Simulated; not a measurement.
RbCr5S8:
```yaml
crystal:
  lattice:
    - [9.01014, 1.74977, 0.00000]
    - [-9.01014, 1.74977, 0.00000]
    - [-2.30658, 0.00000, 8.46604]
  atoms:
    - { symbol: Rb, position: [0.50000, 0.50000, 0.00000] }
    - { symbol: Cr, position: [0.29540, 0.70460, 0.16485] }
    - { symbol: Cr, position: [0.70460, 0.29540, 0.83515] }
    - { symbol: Cr, position: [0.34121, 0.65879, 0.52553] }
    - { symbol: Cr, position: [0.65879, 0.34121, 0.47447] }
    - { symbol: Cr, position: [0.00000, 0.00000, 0.50000] }
    - { symbol: S, position: [0.23806, 0.76194, 0.65617] }
    - { symbol: S, position: [0.76194, 0.23806, 0.34383] }
    - { symbol: S, position: [0.17169, 0.82831, 0.98617] }
    - { symbol: S, position: [0.82831, 0.17169, 0.01383] }
    - { symbol: S, position: [0.08569, 0.91431, 0.33024] }
    - { symbol: S, position: [0.91431, 0.08569, 0.66976] }
    - { symbol: S, position: [0.42298, 0.57702, 0.35219] }
    - { symbol: S, position: [0.57702, 0.42298, 0.64781] }
```
The run is spin-polarised; directions of the spins, atom by atom: 0 ↑ ↑ ↑ ↑ ↑ 0 0 0 0 0 0 0 0.

Relaxed with r²SCAN. Special points in fractions of this cell's reciprocal vectors: Γ (0.000, 0.000, 0.000); C (0.260, 0.260, 0.000); C2 (-0.260, 0.740, 0.000); Y2 (-0.500, 0.500, 0.000); M2 (-0.500, 0.500, 0.500); D (-0.255, 0.745, 0.500); D2 (0.255, 0.255, 0.500); A (0.000, 0.000, 0.500); L2 (0.000, 0.500, 0.500); V2 (0.000, 0.500, 0.000).

### Question
List the band energies nearest the valence-band maximum at these points for r²SCAN in a plane-wave PAW code.

### Answer
In eV from the valence-band maximum; about four levels below and three above (degenerate sets whole), none deeper than 8.9 eV; points with the same levels are listed once.

```tsv
k	below	above
Γ ↑	-0.60 -0.50 -0.34 -0.17	1.27 1.41 1.82 1.82
C ↑	-1.14 -1.14 -1.04 -0.73 -0.67	1.00 1.18 1.54
Y2 ↑	-0.48 -0.45 -0.34 -0.27	1.37 1.70 1.85
M2 ↑	-0.61 -0.43 -0.38 0.00	1.46 1.49 1.57
D ↑	-1.07 -1.05 -0.74 -0.66	1.02 1.10 1.70
A ↑	-0.79 -0.48 -0.48 -0.29	1.48 1.53 1.70
L2 ↑	-1.10 -1.04 -0.70 -0.68	0.96 1.16 1.61
V2 ↑	-1.11 -1.06 -0.73 -0.67	1.03 1.17 1.56
Γ ↓	-1.35 -0.67 -0.57 -0.55	1.41 1.41 1.70
C ↓	-2.24 -2.14 -1.97 -1.84	1.39 1.63 1.87
Y2 ↓	-1.42 -1.18 -1.12 -0.78	1.22 1.63 1.75
M2 ↓	-1.59 -1.49 -0.93 -0.68	1.38 1.59 1.67
D ↓	-2.27 -2.14 -2.13 -1.71	1.28 1.56 2.06
A ↓	-1.41 -1.30 -0.83 -0.51	1.40 1.44 1.81
L2 ↓	-2.17 -2.14 -2.12 -1.70	1.18 1.75 2.02
V2 ↓	-2.29 -2.06 -2.05 -1.80	1.34 1.79 1.89
```

Space group C2/m. The first step of the workflow began from a Materials Project structure, measured or hypothetical; the Crystallography Open Database files this formula in space group No. 12, but the cells were not matched. Whether it is the stable phase at ambient conditions was not checked. The cell was relaxed with r²SCAN under the symmetry of its start; its stability against distortions is not shown here. Magnetic state: ferromagnetic, the only order run, not a proven ground state. Other orbital occupations within this spin state were not tried. No Hubbard U is applied. Scalar-relativistic: spin–orbit coupling is off unless named, which matters more the heavier the elements.

Potentials: the later of the program's two PAW sets.
